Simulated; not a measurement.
A relaxation computed with an electronic-structure code, from input to last step.

```yaml
crystal:
  lattice:
    - [5.8103100729, 0.0, 0.0]
    - [-2.9051550365, 5.031876127, 0.0]
    - [0.0, 0.0, 4.6665482476]
  atoms:
    - { symbol: Mg, position: [0.3333333333, 0.6666666667, 0.0] }
    - { symbol: Mg, position: [0.6666666667, 0.3333333333, 0.0] }
    - { symbol: Mg, position: [0.5, 0.0, 0.5] }
    - { symbol: Mg, position: [0.5, 0.5, 0.5] }
    - { symbol: Mg, position: [0.0, 0.5, 0.5] }
    - { symbol: Cd, position: [0.0, 0.0, 0.0] }
basis:
  ecutwfc: 420
kpoints:
  mp_grid: { grid: [3, 3, 4] }
hamiltonian:
  xc: pbe
scf:
  occupations: { method: gaussian, width: 0.1 }
  lower_state_search: "off"
output:
  forces: true
  stress: true
  eigenvalues: true
relax:
  adjacent_minimum: "off"
  f_tol: 0.04
  max_steps: 70
  cell: { stress_tol: 0.4 }
```

```bash
dft run input.yaml --threads 1 --pin off --max-ram 2560MiB --backend cpu --events-out ev --progress --plain --runs-dir out
```

Computed with an electronic-structure code, DFT PBE, scalar-relativistic, plane waves, PAW.

Of 5 frames 5 are shown, positions in Å and forces in eV/Å; the SCF threshold varies from step to step. Steps run on the plane waves of an earlier cell, with a Pulay correction in the pressure. The basis is chosen afresh for the last frame, the zero of the energies, and at times for earlier ones too; energy and pressure step there, also at an unchanged geometry.

```xyz
6
Lattice="5.8103 0.0000 0.0000 -2.9052 5.0319 0.0000 0.0000 0.0000 4.6665" Properties=species:S:1:pos:R:3:forces:R:3 pbc="T T T" step=1 free_energy_over_end_meV_per_atom=54.74 pressure_GPa=4.19
Mg    0.0000    3.3546    0.0000    0.0000    0.0000    0.0000
Mg    2.9052    1.6773    0.0000    0.0000    0.0000    0.0000
Mg    2.9052    0.0000    2.3333    0.0000    0.0000    0.0000
Mg    1.4526    2.5159    2.3333    0.0000    0.0000    0.0000
Mg   -1.4526    2.5159    2.3333    0.0000    0.0000    0.0000
Cd    0.0000    0.0000    0.0000    0.0000    0.0000    0.0000
6
Lattice="5.8272 0.0000 0.0000 -2.9136 5.0465 0.0000 0.0000 0.0000 4.8970" Properties=species:S:1:pos:R:3:forces:R:3 pbc="T T T" step=2 free_energy_over_end_meV_per_atom=9.04 pressure_GPa=1.62
Mg    0.0000    3.3643    0.0000    0.0000    0.0000    0.0000
Mg    2.9136    1.6822    0.0000    0.0000    0.0000    0.0000
Mg    2.9136    0.0000    2.4485    0.0000    0.0000    0.0000
Mg    1.4568    2.5232    2.4485    0.0000    0.0000    0.0000
Mg   -1.4568    2.5232    2.4485    0.0000    0.0000    0.0000
Cd    0.0000    0.0000    0.0000    0.0000    0.0000    0.0000
6
Lattice="5.8527 0.0000 0.0000 -2.9263 5.0685 0.0000 0.0000 0.0000 5.0262" Properties=species:S:1:pos:R:3:forces:R:3 pbc="T T T" step=3 free_energy_over_end_meV_per_atom=0.67 pressure_GPa=0.41
Mg    0.0000    3.3790    0.0000    0.0000    0.0000    0.0000
Mg    2.9263    1.6895    0.0000    0.0000    0.0000    0.0000
Mg    2.9263    0.0000    2.5131    0.0000    0.0000    0.0000
Mg    1.4632    2.5343    2.5131    0.0000    0.0000    0.0000
Mg   -1.4632    2.5343    2.5131    0.0000    0.0000    0.0000
Cd    0.0000    0.0000    0.0000    0.0000    0.0000    0.0000
6
Lattice="5.8729 0.0000 0.0000 -2.9364 5.0861 0.0000 0.0000 0.0000 5.0543" Properties=species:S:1:pos:R:3:forces:R:3 pbc="T T T" step=4 free_energy_over_end_meV_per_atom=0.21 pressure_GPa=0.05
Mg    0.0000    3.3907    0.0000    0.0000    0.0000    0.0000
Mg    2.9364    1.6954    0.0000    0.0000    0.0000    0.0000
Mg    2.9364    0.0000    2.5272    0.0000    0.0000    0.0000
Mg    1.4682    2.5430    2.5272    0.0000    0.0000    0.0000
Mg   -1.4682    2.5430    2.5272    0.0000    0.0000    0.0000
Cd    0.0000    0.0000    0.0000    0.0000    0.0000    0.0000
6
Lattice="5.8729 0.0000 0.0000 -2.9364 5.0861 0.0000 0.0000 0.0000 5.0543" Properties=species:S:1:pos:R:3:forces:R:3 pbc="T T T" step=5 free_energy_over_end_meV_per_atom=0.00 pressure_GPa=0.06
Mg    0.0000    3.3907    0.0000    0.0000    0.0000    0.0000
Mg    2.9364    1.6954    0.0000    0.0000    0.0000    0.0000
Mg    2.9364    0.0000    2.5272    0.0000    0.0000    0.0000
Mg    1.4682    2.5430    2.5272    0.0000    0.0000    0.0000
Mg   -1.4682    2.5430    2.5272    0.0000    0.0000    0.0000
Cd    0.0000    0.0000    0.0000    0.0000    0.0000    0.0000
```

The start puts this composition into another compound's structure type, which needn't suit it. At the end the space group is P6/mmm (tolerance 0.05 Å).

Time: 6.5 s on 1 thread of Intel(R) Xeon(R) 6975P-C (Granite Rapids) (shared host), peak memory 0.44 GiB.

The k mesh is coarse.